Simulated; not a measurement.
# Structure search for ZrTiN

Method: DFT PBE, scalar-relativistic, plane waves, PAW. Settings: cutoff 420 eV, Γ-centred meshes spaced at most about 0.3 Å⁻¹, and about 0.25 Å⁻¹ or finer for metals (2π included), Gaussian smearing. No spin polarisation.

Energies over the elements count from the elements' standard structures at the same level (N₂ as a molecule), with no fitted energy shifts.

These are static total energies at zero pressure. Larger cells and other orderings weren't all tried, so the list isn't exhaustive.

Invented guesses were relaxed alike, and ends that match in structure were merged. ΔE counts from the first row. Coordination counts N atoms around Ti and Zr (those within 1.25 times the shortest such distance or 1.15 times the sum of covalent radii, 1.27 where that leaves under three; the shortest distance is added where it exceeds 1.18 times the sum of covalent radii). The ends were matched against large subsets of the Crystallography Open Database and the Materials Project, so a missing match doesn't prove that a structure is unreported.

| # | reached from | type and space group | atoms | Å³/atom | coordination | ΔE (meV/atom) | gap on mesh (eV) | in databases | checks |
| --- | --- | --- | --- | --- | --- | --- | --- | --- | --- |
| 1 | ErCoC type (Pmmm), changed on relaxing | P4/mmm (No. 123) | 3 | 14.4 | Zr 4, Ti 2 | 0 | 0.00 | no match | no imaginary mode on a 2×2×2 q mesh |
| 2 | CaGaN type (P4/nmm) | P4/nmm (No. 129) | 6 | 14.2 | Zr 5, Ti 1 | 33 | 0.00 | no match | - |
| 3 | YbCuPb type (P6_3/mmc) | P6_3/mmc (No. 194) | 6 | 16.9 | Zr 6 from 3.3 Å, Ti 3 | 860 | 0.00 | no match | - |
| 4 | EuAlSi type (P-6m2) | P-6m2 (No. 187) | 3 | 14.4 | Zr 6, Ti 6 from 2.8 Å | 2720 | 0.00 | no match | - |

The lowest: Space group P4/mmm (No. 123), tetragonal, a = 3.257 Å, c = 4.065 Å. Around Zr lie 4 N at 2.30 Å, 8 Ti at 3.07 Å and 4 Zr at 3.26 Å; Ti has 2 N at 2.03 Å, 8 Zr at 3.07 Å and 4 Ti at 3.26 Å; around N lie 2 Ti at 2.03 Å and 4 Zr at 2.30 Å. Its energy over the elements is −1.24 eV/atom. A negative formation energy is needed for stability but isn't enough: competing phases decide. An observed structure of this formula, if there is one, may be missing.

```
Zr Ti N
1.0
     3.25728    0.00000    0.00000
     0.00000    3.25728    0.00000
     0.00000    0.00000    4.06515
Zr Ti N
1 1 1
Direct
  0.00000 0.00000 0.00000
  0.50000 0.50000 0.50000
  0.50000 0.50000 0.00000
```

The second: Space group P4/nmm (No. 129), tetragonal, a = 3.252 Å, c = 8.053 Å. Zr has 5 N at 2.27–2.30 Å, 4 Ti at 3.14 Å and 8 Zr at 3.17–3.25 Å; around Ti lie 1 N at 2.06 Å, 4 Ti at 2.79 Å, 4 Zr at 3.14 Å and 4 Ti at 3.25 Å; around N lie 1 Ti at 2.06 Å and 5 Zr at 2.27–2.30 Å. Counting N atoms around Ti and Zr, the first has Zr 4, Ti 2 and the second has Zr 5, Ti 1. Cells relaxed within their symmetry can be saddle points.

```cif
data_structure
_symmetry_space_group_name_H-M 'P4/nmm:1'
_symmetry_Int_Tables_number 129
_cell_length_a 3.2523
_cell_length_b 3.2523
_cell_length_c 8.0530
_cell_angle_alpha 90.000
_cell_angle_beta 90.000
_cell_angle_gamma 90.000
_cell_volume 85.18
loop_
_atom_site_label
_atom_site_type_symbol
_atom_site_symmetry_multiplicity
_atom_site_Wyckoff_symbol
_atom_site_fract_x
_atom_site_fract_y
_atom_site_fract_z
_atom_site_occupancy
Zr1 Zr 2 c 0.00000 0.50000 0.63563 1
Ti1 Ti 2 c 0.00000 0.50000 0.09831 1
N1 N 2 c 0.00000 0.50000 0.35403 1
```

Some types were kept out of the candidates beforehand, so the set may lack a known form.
